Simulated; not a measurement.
## Pb started on a Se site and Se started on a Pb site, 9.15 Å apart on the ideal sites in rocksalt PbSe, 64 atoms, charge 0

All numbers below come from DFT, r2SCAN, PAW, plane waves.

The input as it was run:

```yaml
crystal:
  lattice:
    - [12.200000, 0.000000, 0.000000]
    - [0.000000, 12.200000, 0.000000]
    - [0.000000, 0.000000, 12.200000]
  atoms:
    - { symbol: Se, position: [0.251831, 0.000443, 0.000092] }
    - { symbol: Se, position: [0.249538, 0.973349, 0.499682] }
    - { symbol: Se, position: [0.250728, 0.500490, 0.019852] }
    - { symbol: Se, position: [0.747265, 0.996889, 0.009272] }
    - { symbol: Se, position: [0.749506, 0.000277, 0.504557] }
    - { symbol: Se, position: [0.751037, 0.498844, 0.001723] }
    - { symbol: Se, position: [0.769569, 0.500490, 0.501591] }
    - { symbol: Se, position: [0.002900, 0.248119, 0.004473] }
    - { symbol: Se, position: [0.998689, 0.250467, 0.501928] }
    - { symbol: Se, position: [0.999492, 0.746779, 0.001204] }
    - { symbol: Se, position: [0.000252, 0.750581, 0.501425] }
    - { symbol: Se, position: [0.499960, 0.251390, 0.999367] }
    - { symbol: Se, position: [0.497088, 0.252357, 0.499481] }
    - { symbol: Se, position: [0.500139, 0.750858, 0.000417] }
    - { symbol: Se, position: [0.499765, 0.751521, 0.500377] }
    - { symbol: Se, position: [0.000514, 0.001886, 0.252547] }
    - { symbol: Se, position: [0.007287, 0.997551, 0.746553] }
    - { symbol: Se, position: [0.004225, 0.501041, 0.254165] }
    - { symbol: Se, position: [0.997097, 0.500088, 0.754224] }
    - { symbol: Se, position: [0.500814, 0.001265, 0.250331] }
    - { symbol: Se, position: [0.502377, 0.002025, 0.749555] }
    - { symbol: Se, position: [0.504579, 0.501494, 0.247489] }
    - { symbol: Se, position: [0.497692, 0.501809, 0.748370] }
    - { symbol: Se, position: [0.935329, 0.062193, 0.936753] }
    - { symbol: Se, position: [0.252418, 0.250117, 0.251433] }
    - { symbol: Se, position: [0.247638, 0.251958, 0.749801] }
    - { symbol: Se, position: [0.251569, 0.750404, 0.250606] }
    - { symbol: Se, position: [0.250714, 0.750842, 0.749899] }
    - { symbol: Se, position: [0.752295, 0.250419, 0.249066] }
    - { symbol: Se, position: [0.747266, 0.253946, 0.748293] }
    - { symbol: Se, position: [0.751485, 0.750056, 0.252297] }
    - { symbol: Se, position: [0.750900, 0.753583, 0.752232] }
    - { symbol: Pb, position: [0.272727, 0.466371, 0.523673] }
    - { symbol: Pb, position: [0.997405, 0.998060, 0.490433] }
    - { symbol: Pb, position: [0.000357, 0.509128, 0.007465] }
    - { symbol: Pb, position: [0.012669, 0.505854, 0.507319] }
    - { symbol: Pb, position: [0.489606, 0.999340, 0.997309] }
    - { symbol: Pb, position: [0.497938, 0.997981, 0.496302] }
    - { symbol: Pb, position: [0.498483, 0.501755, 0.997336] }
    - { symbol: Pb, position: [0.521024, 0.503547, 0.489726] }
    - { symbol: Pb, position: [0.249316, 0.244562, 0.000197] }
    - { symbol: Pb, position: [0.242917, 0.215721, 0.494684] }
    - { symbol: Pb, position: [0.247757, 0.748976, 0.999967] }
    - { symbol: Pb, position: [0.244770, 0.729335, 0.495110] }
    - { symbol: Pb, position: [0.742262, 0.253694, 0.996265] }
    - { symbol: Pb, position: [0.745900, 0.248825, 0.497497] }
    - { symbol: Pb, position: [0.751108, 0.747518, 0.001410] }
    - { symbol: Pb, position: [0.749576, 0.747620, 0.501131] }
    - { symbol: Pb, position: [0.246308, 0.997726, 0.245149] }
    - { symbol: Pb, position: [0.251135, 0.996812, 0.753108] }
    - { symbol: Pb, position: [0.259449, 0.503510, 0.262680] }
    - { symbol: Pb, position: [0.240211, 0.501940, 0.772506] }
    - { symbol: Pb, position: [0.752409, 0.999064, 0.253089] }
    - { symbol: Pb, position: [0.744402, 0.002630, 0.746674] }
    - { symbol: Pb, position: [0.757934, 0.499241, 0.251415] }
    - { symbol: Pb, position: [0.745517, 0.501340, 0.750509] }
    - { symbol: Pb, position: [0.001869, 0.248041, 0.250953] }
    - { symbol: Pb, position: [0.995801, 0.254104, 0.743663] }
    - { symbol: Pb, position: [0.000000, 0.750481, 0.248239] }
    - { symbol: Pb, position: [0.000136, 0.749640, 0.754101] }
    - { symbol: Pb, position: [0.500035, 0.249551, 0.248764] }
    - { symbol: Pb, position: [0.494383, 0.252423, 0.745041] }
    - { symbol: Pb, position: [0.501232, 0.751662, 0.248748] }
    - { symbol: Pb, position: [0.498587, 0.749216, 0.748682] }
  symmetry: { detect: false }
kpoints:
  mp_grid: { grid: [1, 1, 1], shift: [0.25, 0.25, 0.25] }
hamiltonian:
  xc: r2scan
scf:
  occupations: { method: fermi_dirac, width: 0.01 }
output:
  forces: true
  eigenvalues: true
  populations: true
  eigenstates: { kpoints: [[0.25, 0.25, 0.25]], e_range: [-6.0, 6.0], localisation: true }
```

Started with:

```sh
dft run in.yaml --threads 4 --pin off --max-ram 42750MiB --runs-dir r --events-out ev --progress --plain --backend cuda --devices 0, --max-vram 37GiB
```

Output (machine lines and repeated set-up lines are left out; […] marks rows cut from tables):

```
Pseudopotentials: kind: paw
Functional definition: r2SCAN
  parameter k0 = 0.174
  parameter k1 = 0.065
  parameter a1 = 4.9479
  exchange = r2scan_x(k0 = k0, k1 = k1, a1 = a1)
  correlation = r2scan_c
Crystal: 64 atoms, lattice volume = 1815.848 Å³
Basis set: ecut = 500 eV, 46297 PW (Γ), exchange–correlation on 360×360×360 points (64 copies of the dense FFT grid, shifted against one another)
Bands: 576, of which v1, the nominal top of the filled ones, is band 480 counted from 1 (479 counted from 0)
Symmetry: 1 space group operations
k-points: 1
Non-local potential: Se, projectors of the file, l = 0: 2, l = 1: 2, l = 2: 3, l = 3: 1
Non-local potential: Pb, projectors of the file, l = 0: 2, l = 1: 2, l = 2: 2, l = 3: 2
PAW form: soft (Blöchl's): semilocal exchange-correlation on the pseudo side does not see the compensation charge
PAW frozen core: Se, regenerated for the run's functional (the file was generated under x = pbe(κ = 0.804, μ = 0.2195149727645171), c = pbe(β = 0.06672455060314922))
PAW frozen core: Pb, regenerated for the run's functional (the file was generated under x = pbe(κ = 0.804, μ = 0.2195149727645171), c = pbe(β = 0.06672455060314922))
PAW one-centre angular grid: Se, 590 points (default); XC on 160 Gauss nodes
PAW one-centre angular grid: Pb, 590 points (default); XC on 160 Gauss nodes
Initial density: superposition of atomic densities (neutral atoms: chi_scale 0, normalization atom), corrected by the library's trained network
Initial wavefunctions: pseudopotential atomic-orbital guess
Functional: x = r2scan, c = r2scan; τ floored in thin density (d = 2e-4 eV/Å³)
SCF iter   1: F=—  HF=-556804.784462 eV  |F-HF|=—  |Δ(HF+E_count)|=         —  Δρ=6.41e-3  dr2=9.06e-1  dr2_τ=1.13e-1  ethr=1.77e-3  ⟨swp⟩=6.0  Hψ=2143  notcnv=0  defer=11
preconditioner: auto → Resta (q_TF=auto, 2.453 Å⁻¹)  ε∞=3.1  [insulator: Δε(μ)=0.545 eV  Ē_g=15.283 eV  σ=0.010 eV  W_gap=1.00  n_scr=460 (ndim 8)  ℏωp=22.0 eV  f_vac=0.022  D(μ)=0.00/eV (n_scr^D=0)  ε∞_Penn≈3.1]
SCF iter   2: F=—  HF=-556804.801993 eV  |F-HF|=—  |Δ(HF+E_count)|=   1.75e-2  Δρ=2.74e-3  dr2=1.59e-1  dr2_τ=5.79e-3  ethr=9.44e-5  ⟨swp⟩=3.0  Hψ=1148  notcnv=0  defer=86
SCF iter   3: F=—  HF=-556804.792080 eV  |F-HF|=—  |Δ(HF+E_count)|=   9.91e-3  Δρ=8.51e-4  dr2=2.10e-2  dr2_τ=4.77e-4  ethr=1.66e-5  ⟨swp⟩=4.0  Hψ=1139  notcnv=0  defer=86
SCF iter   4: F=—  HF=-556804.796384 eV  |F-HF|=—  |Δ(HF+E_count)|=   4.30e-3  Δρ=3.54e-4  dr2=3.54e-3  dr2_τ=8.44e-5  ethr=2.19e-6  ⟨swp⟩=2.0  Hψ=980  notcnv=0  defer=86
SCF iter   5: F=—  HF=-556804.792697 eV  |F-HF|=—  |Δ(HF+E_count)|=   3.69e-3  Δρ=1.28e-4  dr2=8.00e-4  dr2_τ=1.47e-5  ethr=3.68e-7  ⟨swp⟩=2.0  Hψ=973  notcnv=0  defer=86
SCF iter   6: F=—  HF=-556804.792627 eV  |F-HF|=—  |Δ(HF+E_count)|=   7.00e-5  Δρ=4.49e-5  dr2=6.06e-5  dr2_τ=1.46e-6  ethr=8.33e-8  ⟨swp⟩=2.0  Hψ=970  notcnv=0  defer=86
SCF iter   7: F=—  HF=-556804.795247 eV  |F-HF|=—  |Δ(HF+E_count)|=   2.62e-3  Δρ=1.49e-5  dr2=9.17e-6  dr2_τ=2.35e-7  ethr=6.31e-9  ⟨swp⟩=2.0  Hψ=1056  notcnv=0  defer=86
SCF iter   8: F=—  HF=-556804.795248 eV  |F-HF|=—  |Δ(HF+E_count)|=   1.66e-6  Δρ=6.31e-6  dr2=1.09e-6  dr2_τ=3.78e-8  ethr=9.55e-10  ⟨swp⟩=2.0  Hψ=970  notcnv=0  defer=86
SCF iter   9: F=—  HF=-556804.795249 eV  |F-HF|=—  |Δ(HF+E_count)|=   3.27e-7  Δρ=2.87e-6  dr2=1.70e-7  dr2_τ=4.24e-9  ethr=1.14e-10  ⟨swp⟩=3.0  Hψ=958  notcnv=0  defer=86
SCF iter  10: F=-556804.795249 eV  HF=-556804.795249 eV  |F-HF|=5.03e-8  |Δ(HF+E_count)|=   7.92e-8  Δρ=1.03e-6  dr2=6.65e-8  dr2_τ=1.39e-9  ethr=1.04e-11  ⟨swp⟩=11.0  Hψ=2900  notcnv=0
SCF 1 converged in 10 iterations: F = -556804.795249 eV  dr2 = 6.65e-8
  greatest PAW one-centre occupation: 1.000 electrons in one spin orbital (limit 2), on the Se atom at site 23 (counted from 0), in its partial waves of l = 2
NSCF: frozen V_eff on 1 k-points
SCF converged after 10 iterations
Free energy (F): -556804.795249 eV
Harris-Foulkes:  -556804.795249 eV  (|F-HF|=5.03e-8)
Internal energy: -556804.795249 eV  (E = F + TS)
E sigma→0 (E₀):  -556804.795249 eV
Fermi energy:    9.400510 eV
--- Per-component energies (eV) ---
  E_band       = -14205.112696
  E_kinetic    = 13007.164126
  E_local      = -113053.518611  (includes V_loc(G=0)·N_el)
  E_nonlocal   = -7827.612893
  E_hartree    = 52740.852840
  E_xc         = -9840.368751
  E_vxc        = -8058.554604  (∫ρ·V_xc dr)
  E_paw        = -395414.500834  (= ΣΔE_a)
  E_vpaw       = -4256.523698  (= ΣTr[D̂ρ^β])
  E_aug_tail   = -0.005898  (compensation charges beyond the density's cutoff)
  E_vtau       = 502.242568  (kinetic-family band-sum trace: ∫τ·v_τ [+ j·A + Jᵃ·Aᵃ] dr)
  E_ewald      = -96391.228657
  E_core_change = -25.576571  (= ΣΔE_core)
  E_smearing   = -0.000000  (= −TS)
  E_closure    = -0.000000  (closes the sum)
  Σ components = -556804.795249   (vs F -556804.795249, Δ=0.00e0)
--- Forces (eV/Å), atoms counted from 1 ---
  atom   1  Se    -0.03552332    -0.00890568    -0.00307007
  atom   2  Se    -0.00465018    -0.04898915    -0.00932099
  atom   3  Se     0.00714416     0.00790652     0.05101056
  atom   4  Se     0.00152601    -0.02914671     0.01951629
  atom   5  Se     0.00290341    -0.00454195     0.01484865
  atom   6  Se    -0.00484892    -0.00529334    -0.00574045
  atom   7  Se     0.04307976     0.00612877     0.00311519
  atom   8  Se     0.01653015    -0.01791372     0.01451045
  atom   9  Se    -0.01662578    -0.01510182     0.00148360
  atom  10  Se     0.00401866     0.00860874     0.00157728
  atom  11  Se    -0.00696687    -0.00436023     0.00083801
  atom  12  Se     0.01151721    -0.00362750     0.00153217
  atom  13  Se     0.03766585    -0.03686621    -0.00838579
  atom  14  Se    -0.00785506    -0.00662169     0.00000735
  atom  15  Se     0.01130052     0.01087509    -0.00172443
  atom  16  Se     0.00140991    -0.01614248    -0.01765824
  atom  17  Se     0.02367402    -0.02841254    -0.00110043
  atom  18  Se    -0.01983497     0.00606897    -0.02029674
  atom  19  Se    -0.00531097    -0.01495910    -0.01035950
  atom  20  Se    -0.00309533    -0.00196697     0.00543508
  atom  21  Se     0.02070635    -0.00698618    -0.00183918
  atom  22  Se    -0.01265373    -0.00082955    -0.00149549
  atom  23  Se     0.02697305    -0.00244572     0.02363298
  atom  24  Se     0.06230978    -0.03650017     0.07676313
  atom  25  Se    -0.00462000    -0.01039469    -0.01814234
  atom  26  Se    -0.00684549    -0.02830480     0.02572225
  atom  27  Se    -0.00054228    -0.00734775    -0.00833007
  atom  28  Se     0.00256667     0.00973346     0.01276864
  atom  29  Se    -0.00558070     0.00404150    -0.00112627
  atom  30  Se    -0.02138457     0.01801573    -0.02247539
  atom  31  Se    -0.00235272    -0.00496356     0.00580121
  atom  32  Se     0.00011608    -0.00088733    -0.00530909
  atom  33  Pb    -0.03251107     0.04850717    -0.02660325
  atom  34  Pb     0.00010632    -0.02052554    -0.00983112
  atom  35  Pb     0.00112475     0.01451871     0.01060041
  atom  36  Pb     0.01905784    -0.00357406    -0.00447644
  atom  37  Pb     0.01043111     0.00143354     0.01357652
  atom  38  Pb    -0.00575652    -0.00008969    -0.00762031
  atom  39  Pb    -0.00125448     0.00432056     0.00077702
  atom  40  Pb    -0.09885226    -0.01043298     0.00422717
  atom  41  Pb     0.00385973    -0.01343956    -0.00614420
  atom  42  Pb     0.02060274     0.11124196     0.01350829
  atom  43  Pb    -0.01480523     0.02882504     0.00242385
  atom  44  Pb     0.00517979     0.00603579     0.01744874
  atom  45  Pb    -0.02622605     0.01671462     0.01976252
  atom  46  Pb    -0.00321915     0.00224006     0.00043238
  atom  47  Pb     0.01103237     0.03254211    -0.00384401
  atom  48  Pb     0.01497020     0.00975665     0.00531460
  atom  49  Pb    -0.01145196    -0.00085561    -0.01719640
  atom  50  Pb    -0.02400265     0.00208053     0.01031175
  atom  51  Pb     0.00855124    -0.01473557     0.01821495
  atom  52  Pb     0.01022550    -0.01008407    -0.08955884
  atom  53  Pb     0.01293338     0.00359779    -0.03500418
  atom  54  Pb    -0.02561749    -0.01340796    -0.01478951
  atom  55  Pb     0.00712267    -0.00767440    -0.00277394
  atom  56  Pb    -0.00273877     0.00409046     0.00731751
  atom  57  Pb    -0.00423073    -0.00661755     0.00386254
  atom  58  Pb     0.02548465     0.02272614    -0.01800064
  atom  59  Pb     0.00105968     0.02994910    -0.01256088
  atom  60  Pb    -0.00305569     0.02286907     0.00141399
  atom  61  Pb    -0.00061154    -0.00207540     0.00764810
  atom  62  Pb    -0.01113628     0.01680011    -0.00463461
  atom  63  Pb     0.00257494     0.00602223    -0.00599119
  atom  64  Pb    -0.00356469    -0.01063571     0.00002504
  max |Σ_I F_I| component: 3.30e-5 eV/Å
--- Band table (eV) ---
  k-point 0: bands = ["-40.6214", "-40.6205", "-40.3250", "-40.3227", "-40.2258", "-39.6377", "-39.6072", "-39.5850", "-39.5635", "-39.5388", "-39.5309", "-39.5160", "-39.5071", "-39.4858", "-39.4847", "-39.4812", "-39.4330", "-39.4292", "-39.4064", "-39.4025", "-39.1933", "-39.1770", "-39.1708", "-39.1496", "-39.1386", "-39.1361", "-39.1351", "-39.1312", "-39.1304", "-39.1302", "-39.1270", "-39.1 …
--- Löwdin populations: 64 sites ---
  site symbol       q [e]
     0     Se     16.4107
     1     Se     16.3828
     2     Se     16.3913
     3     Se     16.2941
     4     Se     16.4266
     5     Se     16.4338
     6     Se     16.3856
     7     Se     16.2769
     8     Se     16.4229
     9     Se     16.4152
    10     Se     16.4155
    11     Se     16.4345
    12     Se     16.4313
    13     Se     16.4400
    14     Se     16.4281
    15     Se     16.4171
    16     Se     16.3001
    17     Se     16.4381
    18     Se     16.4135
    19     Se     16.4405
    20     Se     16.4305
    21     Se     16.4156
    22     Se     16.4357
    23     Se     15.9257
    24     Se     16.4249
    25     Se     16.4377
    26     Se     16.4114
    27     Se     16.4263
    28     Se     16.4410
    29     Se     16.4331
    30     Se     16.4346
    31     Se     16.4420
    32     Pb     14.1256
    33     Pb     13.5315
    34     Pb     13.5244
    35     Pb     13.5975
    36     Pb     13.5273
    37     Pb     13.5070
    38     Pb     13.5063
    39     Pb     13.6253
    40     Pb     13.5063
    41     Pb     13.5981
    42     Pb     13.5022
    43     Pb     13.5844
    44     Pb     13.4968
    45     Pb     13.5064
    46     Pb     13.5028
    47     Pb     13.5073
    48     Pb     13.5053
    49     Pb     13.5069
    50     Pb     13.5940
    51     Pb     13.6217
    52     Pb     13.5085
    53     Pb     13.5004
    54     Pb     13.5050
    55     Pb     13.5057
    56     Pb     13.5073
    57     Pb     13.4982
    58     Pb     13.5003
    59     Pb     13.5034
    60     Pb     13.5066
    61     Pb     13.5091
    62     Pb     13.5050
    63     Pb     13.5048
  spilling = 0.001991 (of n_electrons = 960.000000)
```

Absolute energies hang on the potentials; compare differences alone.

The atoms are those of an earlier PBEsol relaxation. One k point and one spin start were run, so the state needn't be the lowest, and an added charge can sit in a band of the host.

Time: 11 s of wall time on one NVIDIA H100 with 4 processor threads, on a host shared with other runs; peak host memory 4.3 GiB.
